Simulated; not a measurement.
NbRu:
```cif
data_Nb3Ru3
_chemical_formula_sum 'Nb3 Ru3'
_space_group_name_H-M_alt 'P2/m'
_space_group_IT_number 10
_space_group_name_Hall '-P 2y'
_cell_length_a 4.56250
_cell_length_b 3.03419
_cell_length_c 6.87095
_cell_angle_alpha 90.000
_cell_angle_beta 102.804
_cell_angle_gamma 90.000
loop_
_atom_site_label
_atom_site_type_symbol
_atom_site_symmetry_multiplicity
_atom_site_Wyckoff_symbol
_atom_site_fract_x
_atom_site_fract_y
_atom_site_fract_z
_atom_site_occupancy
Nb1 Nb 2 m 0.30876 0.00000 0.67670 1
Nb2 Nb 1 a 0.00000 0.00000 0.00000 1
Ru1 Ru 1 e 0.50000 0.50000 0.00000 1
Ru2 Ru 2 n 0.20643 0.50000 0.34789 1
```

Relaxed at zero pressure with plane-wave PAW PBEsol.

Task: The volume is lowered by 6 % and shape and atoms relax at that volume. What pressure results, and how do the axes share the change?

Result: 17.8 GPa; a -2.1 %, b -1.9 %, c -2.2 %; the energy rises by 49 meV/atom.

Task: Give the new structure.

Result: 
Space group P2/m (No. 10); a = 4.468 Å, b = 2.976 Å, c = 6.721 Å, α = γ = 90.00°, β = 102.72°

```tsv
atom	site	symmetry	x	y	z
Nb	2m	m	0.3065	0.0000	0.6775
Nb	1a	2/m	0.0000	0.0000	0.0000
Ru	1e	2/m	0.5000	0.5000	0.0000
Ru	2n	m	0.2068	0.5000	0.3472
```

The phase is kept; no other phase was compared at this pressure.

The start of the workflow was typed in or built on a structure type; neither database checked (COD, Materials Project) lists it. COD files the formula under space group No. 123, 221, so this cell is another polymorph or a model. Its standing as an ambient phase is unchecked. Symmetry was held in the PBEsol relaxation; its stability against distortions is not shown here. The run is not spin-polarised. Axis ratios of metals converge slowly with the k-mesh, so a and c are less sure than the volume.

Potentials: the earlier of the program's two PAW sets. The files were generated under PBE; for other functionals the program regenerates the frozen cores, and for LDA and PBEsol the local potential too.
